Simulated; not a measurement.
A run. Input:

Input:
```yaml
crystal:
  lattice:
    - [0.0, 1.7820851687, 1.7820851687]
    - [1.7820851687, 0.0, 1.7820851687]
    - [1.7820851687, 1.7820851687, 0.0]
  atoms:
    - { symbol: Cu, position: [0.0, 0.0, 0.0] }
kpoints:
  mp_grid: { grid: [20, 20, 20] }
basis: { xc_grid: 2 }
hamiltonian:
  xc: pbe
  dispersion: d3bj
  pseudopotentials: { kind: paw }
scf:
  occupations: { method: gaussian, width: 0.1 }
relax:
  f_tol: 0.01
  max_steps: 60
  cell: { stress_tol: 0.03 }
output: { eigenvalues: true }
```

Output (shortened):

```
Pseudopotential: Cu, paw, valence charge 19
Functional definition: PBE
Crystal: 1 atoms, lattice volume = 11.319 Å³
Basis set: ecut = 420 eV, 229 PW (Γ), exchange–correlation on 36×36×36 points (8 copies of the dense FFT grid, shifted against one another)
Bands: 14, of which v1, the nominal top of the filled ones, is band 10 counted from 1 (9 counted from 0)
Symmetry: 48 space group operations
Space group: Fm-3m (ITA 225), of the structure as read, at distance tolerance 2.2e-5 Å
k-points: 256 of 8000
SCF iter   1: F=—  HF=-6625.768565 eV  |F-HF|=—  |Δ(HF+E_count)|=         —  Δρ=1.41e-3  dr2=1.17e-4  ethr=1.77e-3  ⟨swp⟩=5.3  Hψ=17934  notcnv=0
preconditioner: auto → none
SCF iter   2: F=—  HF=-6625.768656 eV  |F-HF|=—  |Δ(HF+E_count)|=   9.17e-5  Δρ=3.96e-4  dr2=4.11e-6  ethr=6.16e-7  ⟨swp⟩=2.1  Hψ=7416  notcnv=0
SCF iter   3: F=—  HF=-6625.768668 eV  |F-HF|=—  |Δ(HF+E_count)|=   1.17e-5  Δρ=1.78e-4  dr2=1.29e-6  ethr=2.16e-8  ⟨swp⟩=2.5  Hψ=5756  notcnv=0
iter 4 did not close the SCF: its close was put off for the readings that it lacked (scf_convergence_deferred on its scf_iter line)
SCF iter   4: F=-6625.768670 eV  HF=-6625.768670 eV  |F-HF|=6.38e-9  |Δ(HF+E_count)|=   2.16e-6  Δρ=1.34e-5  dr2=4.48e-9  ethr=6.78e-9  ⟨swp⟩=2.2  Hψ=4632  notcnv=0
iter 5 did not close the SCF: its close was put off for the readings that it lacked (scf_convergence_deferred on its scf_iter line)
SCF iter   5: F=-6625.768670 eV  HF=-6625.768670 eV  |F-HF|=2.08e-10  |Δ(HF+E_count)|=   1.29e-8  Δρ=1.90e-6  dr2=7.97e-11  ethr=2.36e-11  ⟨swp⟩=2.1  Hψ=5664  notcnv=0
SCF iter   6: F=-6625.768670 eV  HF=-6625.768670 eV  |F-HF|=0.00e0  |Δ(HF+E_count)|=  2.51e-10  Δρ=6.61e-8  dr2=1.64e-13  ethr=1.00e-12  ⟨swp⟩=2.0  Hψ=10542  notcnv=0
SCF 1 converged in 6 iterations: F = -6625.768670 eV  dr2 = 1.64e-13
relax step   1: F+E_penalty+E_count = -6625.76867018 eV  Δ(F+E_penalty+E_count) = +0.000e0 eV  max|allowed force component| = 0.000e0 eV/Å  Δτ_max = 0.0000 Å  P = -0.113 GPa  Ω = 11.319 Å³  (6 SCF iters, dr2 threshold 1.00e-7 eV, accepted)
Crystal: 1 atoms, lattice volume = 11.315 Å³
iter 1 solved again at ethr=5.90e-9 eV; its pass at ethr=3.10e-3 eV (dr2=1.12e-6 eV) is discarded
SCF iter   1: F=—  HF=-6625.768677 eV  |F-HF|=—  |Δ(HF+E_count)|=         —  Δρ=1.22e-4  dr2=1.07e-6  ethr=5.90e-9  ⟨swp⟩=1.7  Hψ=21029  notcnv=0
preconditioner: auto → none
iter 2 did not close the SCF: its close was put off for the readings that it lacked (scf_convergence_deferred on its scf_iter line)
SCF iter   2: F=-6625.768675 eV  HF=-6625.768675 eV  |F-HF|=1.63e-8  |Δ(HF+E_count)|=   1.21e-6  Δρ=9.87e-6  dr2=5.95e-9  ethr=5.65e-9  ⟨swp⟩=2.2  Hψ=4886  notcnv=0
iter 3 did not close the SCF: its close was put off for the readings that it lacked (scf_convergence_deferred on its scf_iter line)
SCF iter   3: F=-6625.768675 eV  HF=-6625.768675 eV  |F-HF|=2.81e-9  |Δ(HF+E_count)|=   9.41e-9  Δρ=6.79e-6  dr2=4.34e-9  ethr=3.13e-11  ⟨swp⟩=2.0  Hψ=5921  notcnv=0
iter 4 did not close the SCF: its close was put off for the readings that it lacked (scf_convergence_deferred on its scf_iter line)
SCF iter   4: F=-6625.768675 eV  HF=-6625.768675 eV  |F-HF|=5.46e-11  |Δ(HF+E_count)|=   1.12e-9  Δρ=8.57e-7  dr2=1.96e-11  ethr=2.28e-11  ⟨swp⟩=2.4  Hψ=5010  notcnv=0
iter 5 did not close the SCF: its close was put off for the readings that it lacked (scf_convergence_deferred on its scf_iter line)
SCF iter   5: F=-6625.768675 eV  HF=-6625.768675 eV  |F-HF|=9.09e-13  |Δ(HF+E_count)|=  7.37e-11  Δρ=5.77e-8  dr2=1.97e-13  ethr=1.00e-12  ⟨swp⟩=1.7  Hψ=4500  notcnv=0
SCF iter   6: F=-6625.768675 eV  HF=-6625.768675 eV  |F-HF|=0.00e0  |Δ(HF+E_count)|=  1.82e-12  Δρ=5.00e-9  dr2=7.32e-16  ethr=1.00e-12  ⟨swp⟩=1.0  Hψ=8193  notcnv=0
SCF 2 converged in 6 iterations: F = -6625.768675 eV  dr2 = 7.32e-16
relax step   2: F+E_penalty+E_count = -6625.76867545 eV  Δ(F+E_penalty+E_count) = -5.265e-6 eV  max|allowed force component| = 0.000e0 eV/Å  Δτ_max = 0.0000 Å  P = -0.059 GPa  Ω = 11.315 Å³  energy of the carried Pulay correction = +3.278e-6 eV  (6 SCF iters, …
Crystal: 1 atoms, lattice volume = 11.311 Å³
iter 1 solved again at ethr=7.12e-9 eV; its pass at ethr=3.10e-3 eV (dr2=1.35e-6 eV) is discarded
SCF iter   1: F=—  HF=-6625.768681 eV  |F-HF|=—  |Δ(HF+E_count)|=         —  Δρ=1.34e-4  dr2=1.29e-6  ethr=7.12e-9  ⟨swp⟩=1.7  Hψ=21026  notcnv=0
preconditioner: auto → none
SCF iter   2: F=—  HF=-6625.768680 eV  |F-HF|=—  |Δ(HF+E_count)|=   1.25e-6  Δρ=1.08e-5  dr2=7.21e-9  ethr=6.81e-9  ⟨swp⟩=2.2  Hψ=4887  notcnv=0
iter 3 did not close the SCF: its close was put off for the readings that it lacked (scf_convergence_deferred on its scf_iter line)
SCF iter   3: F=-6625.768680 eV  HF=-6625.768680 eV  |F-HF|=3.40e-9  |Δ(HF+E_count)|=   1.14e-8  Δρ=7.47e-6  dr2=5.25e-9  ethr=3.80e-11  ⟨swp⟩=2.0  Hψ=5919  notcnv=0
iter 4 did not close the SCF: its close was put off for the readings that it lacked (scf_convergence_deferred on its scf_iter line)
SCF iter   4: F=-6625.768680 eV  HF=-6625.768680 eV  |F-HF|=6.37e-11  |Δ(HF+E_count)|=   1.36e-9  Δρ=9.39e-7  dr2=2.34e-11  ethr=2.76e-11  ⟨swp⟩=2.4  Hψ=5014  notcnv=0
iter 5 did not close the SCF: its close was put off for the readings that it lacked (scf_convergence_deferred on its scf_iter line)
SCF iter   5: F=-6625.768680 eV  HF=-6625.768680 eV  |F-HF|=9.09e-13  |Δ(HF+E_count)|=  8.82e-11  Δρ=6.46e-8  dr2=2.47e-13  ethr=1.00e-12  ⟨swp⟩=2.1  Hψ=5208  notcnv=0
SCF iter   6: F=-6625.768680 eV  HF=-6625.768680 eV  |F-HF|=9.09e-13  |Δ(HF+E_count)|=  1.82e-12  Δρ=4.82e-9  dr2=7.05e-16  ethr=1.00e-12  ⟨swp⟩=1.0  Hψ=8197  notcnv=0
SCF 3 converged in 6 iterations: F = -6625.768680 eV  dr2 = 7.05e-16
relax step   3: F+E_penalty+E_count = -6625.76867979 eV  Δ(F+E_penalty+E_count) = -4.347e-6 eV  max|allowed force component| = 0.000e0 eV/Å  Δτ_max = 0.0000 Å  P = +0.000 GPa  Ω = 11.311 Å³  energy of the carried Pulay correction = +6.877e-6 eV  (6 SCF iters, …
Crystal: 1 atoms, lattice volume = 11.311 Å³
iter 1 solved again at ethr=2.67e-11 eV; its pass at ethr=3.10e-3 eV (dr2=5.07e-9 eV) is discarded
SCF iter   1: F=—  HF=-6625.768672 eV  |F-HF|=—  |Δ(HF+E_count)|=         —  Δρ=2.56e-6  dr2=9.10e-11  ethr=2.67e-11  ⟨swp⟩=4.6  Hψ=31848  notcnv=0
preconditioner: auto → none
SCF iter   2: F=—  HF=-6625.768671 eV  |F-HF|=—  |Δ(HF+E_count)|=   9.78e-7  Δρ=1.63e-6  dr2=1.28e-10  ethr=1.00e-12  ⟨swp⟩=2.0  Hψ=5749  notcnv=0
SCF iter   3: F=—  HF=-6625.768671 eV  |F-HF|=—  |Δ(HF+E_count)|=  4.27e-11  Δρ=5.42e-7  dr2=9.96e-12  ethr=1.00e-12  ⟨swp⟩=1.0  Hψ=3648  notcnv=0
iter 4 did not close the SCF: its close was put off for the readings that it lacked (scf_convergence_deferred on its scf_iter line)
SCF iter   4: F=-6625.768671 eV  HF=-6625.768671 eV  |F-HF|=9.09e-13  |Δ(HF+E_count)|=  2.73e-12  Δρ=6.96e-8  dr2=1.47e-13  ethr=1.00e-12  ⟨swp⟩=1.0  Hψ=3584  notcnv=0
iter 5 did not close the SCF: its close was put off for the readings that it lacked (scf_convergence_deferred on its scf_iter line)
SCF iter   5: F=-6625.768671 eV  HF=-6625.768671 eV  |F-HF|=0.00e0  |Δ(HF+E_count)|=  9.09e-13  Δρ=8.53e-9  dr2=3.35e-15  ethr=1.00e-12  ⟨swp⟩=1.0  Hψ=3584  notcnv=0
iter 6 did not close the SCF: its close was put off for the readings that it lacked (scf_convergence_deferred on its scf_iter line)
SCF iter   6: F=-6625.768671 eV  HF=-6625.768671 eV  |F-HF|=0.00e0  |Δ(HF+E_count)|=  1.82e-12  Δρ=1.47e-9  dr2=9.20e-17  ethr=1.00e-12  ⟨swp⟩=1.0  Hψ=3584  notcnv=0
iter 7 did not close the SCF: its close was put off for the readings that it lacked (scf_convergence_deferred on its scf_iter line)
SCF iter   7: F=-6625.768671 eV  HF=-6625.768671 eV  |F-HF|=0.00e0  |Δ(HF+E_count)|=  9.09e-13  Δρ=1.62e-10  dr2=1.32e-18  ethr=1.00e-12  ⟨swp⟩=1.0  Hψ=3584  notcnv=0
SCF iter   8: F=-6625.768671 eV  HF=-6625.768671 eV  |F-HF|=1.82e-12  |Δ(HF+E_count)|=  9.09e-13  Δρ=2.45e-11  dr2=0.0  ethr=1.00e-12  ⟨swp⟩=1.1  Hψ=8241  notcnv=0
SCF 4 converged in 8 iterations: F = -6625.768671 eV  dr2 = 0.0
relax step   4: F+E_penalty+E_count = -6625.76867100 eV  Δ(F+E_penalty+E_count) = +8.792e-6 eV  max|allowed force component| = 0.000e0 eV/Å  Δτ_max = 0.0000 Å  P = +0.002 GPa  Ω = 11.311 Å³  stress off target by 1.64e-3 GPa  SCF on the basis re-selected at …
basis re-selected at this cell: Δ(F+E_penalty+E_count) = +8.792e-6 eV, ΔP = +0.002 GPa vs the last step
SCF converged after 8 iterations
Stability not checked: this state was not tested for a lower state beside it, because too few of the mixer's solves of this state at the end of the SCF gave a …
Free energy (F): -6625.768671 eV
Harris-Foulkes:  -6625.768671 eV  (|F-HF|=1.82e-12)
Internal energy: -6625.767361 eV  (E = F + TS)
E sigma→0 (E₀):  -6625.768016 eV
Entropy (-TS):   -0.001310 eV (-1.310 meV/atom)
Fermi energy:    17.702274 eV
--- Per-component energies (eV) ---
  E_band       = -343.544337
  E_kinetic    = 300.544066
  E_local      = -3970.455145  (includes V_loc(G=0)·N_el)
  E_nonlocal   = 389.268948
  E_hartree    = 1751.948884
  E_xc         = -89.991351
  E_vxc        = -116.164966  (∫ρ·V_xc dr)
  E_paw        = -1662.243339  (= ΣΔE_a)
  E_vpaw       = -450.635248  (= ΣTr[D̂ρ^β])
  E_aug_tail   = 0.000240  (compensation charges beyond the density's cutoff)
  E_ewald      = -3344.229767
  E_disp       = -0.609897  (pairwise vdW)
  E_smearing   = -0.001310  (= −TS)
  E_closure    = 0.000000  (closes the sum)
  Σ components = -6625.768671   (vs F -6625.768671, Δ=0.00e0)
  [band-id]    e_kinetic+e_local+e_nonlocal+2·e_hartree+e_vxc+e_vpaw+e_augmentation_tail = -343.544337   (vs E_band -343.544337, Δ=1.48e-8)
--- Forces (eV/Å), atoms counted from 1 ---
  atom   1  Cu     0.00000000     0.00000000     0.00000000
  max |Σ_I F_I| component: 0.0 eV/Å
--- Stress (GPa, compression-positive) ---
        0.001636       0.000000       0.000000
        0.000000       0.001636       0.000000
        0.000000       0.000000       0.001636
  P = ⅓ Tr σ = 0.0016 GPa (0.016 kbar)
--- Band table (eV; the first three rows and the last of 256) ---
  k-point 0: bands = ["-94.9633", "-52.2639", "-52.2639", "-52.2639", "7.9719", "14.5824", "14.5824", "14.5824", "15.4739", "15.4739", "40.6742", "43.5082", "43.5082", "43.5082"]
  k-point 1: bands = ["-94.9629", "-52.2670", "-52.2644", "-52.2644", "8.0662", "14.5611", "14.6013", "14.6013", "15.4663", "15.4663", "40.2058", "42.2336", "43.1997", "43.1997"]
  k-point 2: bands = ["-94.9617", "-52.2761", "-52.2657", "-52.2657", "8.3462", "14.5020", "14.6518", "14.6518", "15.4491", "15.4491", "38.2280", "41.4997", "42.6031", "42.6031"]
  k-point 255: bands = ["-94.9409", "-52.3487", "-52.3487", "-52.3132", "13.3638", "14.0227", "14.0227", "15.4249", "16.2451", "24.0653", "24.0653", "26.2341", "26.8735", "46.5293"]
--- Relaxed structure (3 steps of the walk, 3 accepted, 1 SCFs on fresh bases) ---
  F+E_penalty+E_count = -6625.76867100 eV   max|allowed force component| = 0.000e0 eV/Å   (the final SCF, on the basis selected at the relaxed cell)
  cell:  # Å, volume = 11.3114 Å³
    - [0.0, 1.7816778365176382, 1.7816778365176382]
    - [1.7816778365176382, 0.0, 1.7816778365176382]
    - [1.7816778365176382, 1.7816778365176382, 0.0]
  atoms:
    - { symbol: Cu, position: [0.0, 0.0, 0.0] }
```

Cost: very roughly 10 core-seconds on shared cores.

Symmetry was held in the PBE+D3(BJ) relaxation. No spin polarisation was allowed. The pairwise dispersion correction was not fitted to metals.

Potentials: the later of the program's two PAW sets.

The program is a plane-wave DFT code.
